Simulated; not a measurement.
Cd₃Pt under strains and displacements

Level of theory: DFT PBE, scalar-relativistic, plane waves, PAW.

Settings: cutoff 420 eV, Γ-centred mesh 14×14×14 on the computed 4-atom cell, Gaussian smearing of 0.10 eV; no spin polarisation.

Reference cell:

```
CELL_PARAMETERS angstrom
-2.07600 2.07600 4.31568
2.07600 -2.07600 4.31568
2.07600 2.07600 -4.31568
ATOMIC_POSITIONS crystal
Cd 0.75000 0.25000 0.50000
Cd 0.25000 0.75000 0.50000
Cd 0.50000 0.50000 0.00000
Pt 0.00000 0.00000 0.00000
```

Each variant moves atoms of this cell by the vectors given, if any (Å), and then applies a symmetric strain (tensor components, Cartesian axes). The reference cell isn't relaxed at this level. Energies are per atom at zero smearing, counted from the lowest variant. Pressure is positive in compression.

1. strain (xx yy zz yz xz xy, %) 7.49 7.49 -1.51 0.00 0.00 0.00
2. strain (xx yy zz yz xz xy, %) 0.45 0.45 6.45 0.00 0.00 0.00
3. strain (xx yy zz yz xz xy, %) -5.38 -5.38 0.62 0.00 0.00 0.00
4. strain (xx yy zz yz xz xy, %) -1.86 -1.86 1.14 0.00 0.00 0.00
5. strain (xx yy zz yz xz xy, %) -0.95 -0.95 -6.95 0.00 0.00 0.00

```tsv
result	ΔE (meV/atom)	P (GPa)
A	1.9	5.84
B	79.5	15.45
C	43.6	-7.20
D	0.0	-3.60
E	108.0	18.12
```

Problem. Which variant gave which result?

Solution. A is 4, B is 5, C is 1, D is 2, E is 3. The pressure falls as the cell grows: from the smallest volume to the largest the variants are 3, 5, 4, 2, 1.

Spin–orbit coupling is left out, which can shift energies with elements as heavy as these.

Cost: 5 timed runs behind this (PBE single point; inputs of 4 atoms) took 11 to 18 s of wall time each (median 14 s), on one thread (processor not recorded). Launch command: `dft run input.yaml --threads 1 --pin off --max-ram 1331MiB --backend cpu --events-out ev --progress --plain --runs-dir out`. The program was a development build.
